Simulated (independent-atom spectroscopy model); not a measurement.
**Electron backscattering and penetration of Ho₆FeBi₂**

Material: Ho₆FeBi₂, density 10 g/cm³ (from a cell in the Crystallography Open Database). Monte Carlo simulation with 6000 electron tracks, free-atom Dirac elastic cross sections and the Joy-Luo stopping power; no straggling, secondaries or channelling.

Beam tilt 0° from the normal.

```tsv
beam (keV)	backscatter coefficient	mean exit energy / beam energy	depth holding 99 % of tracks (nm)	median deposition depth (nm)	radius holding 90 % of exits (nm)
10	0.45	0.75	330	96	170
15	0.45	0.76	640	180	330
50	0.49	0.77	4300	1200	2200
```

Run: 2.2 s of CPU time on 1 thread of Intel(R) Xeon(R) Processor @ 2.60GHz (shared host), peak memory 0.87 GiB.
